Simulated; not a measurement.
MoSe2:
```cif
data_Mo2Se4
_chemical_formula_sum 'Mo2 Se4'
_space_group_name_H-M_alt 'P63/mmc'
_space_group_IT_number 194
_space_group_name_Hall '-P 6c 2c'
_cell_length_a 3.30732
_cell_length_b 3.30732
_cell_length_c 13.16509
_cell_angle_alpha 90.000
_cell_angle_beta 90.000
_cell_angle_gamma 120.000
loop_
_atom_site_label
_atom_site_type_symbol
_atom_site_symmetry_multiplicity
_atom_site_Wyckoff_symbol
_atom_site_fract_x
_atom_site_fract_y
_atom_site_fract_z
_atom_site_occupancy
Mo1 Mo 2 c 0.33333 0.66667 0.25000 1
Se1 Se 4 f 0.66667 0.33333 0.12430 1
```

Relaxed with r²SCAN+D4.

**Question.** Decompose the optical modes at the zone centre into irreducible representations, and say which are infrared and Raman allowed.

**Answer.** Point group 6/mmm: Γ_opt = A1g + A2u + 2B1g + B2u + E1g + E1u + 2E2g + E2u. Infrared: A2u, E1u. Raman: A1g, E1g, E2g.

**Question.** Assign frequencies (DFPT, r²SCAN+D4 (plane waves, PAW); without the LO–TO term).

**Answer.** E2g 23, B1g 41, E2u 168, E1g 170, B2u 244, A1g 248, E2g 287, E1u 287, A2u 353, B1g 355 cm⁻¹.

Subscripts of B labels follow the axes of the standard setting.

Space group P6_3/mmc. The r²SCAN+D4 relaxation kept the symmetry of its start; of distortions, only those at the zone centre were tested. The run is not spin-polarised.

Potentials: the earlier of the program's two PAW sets.
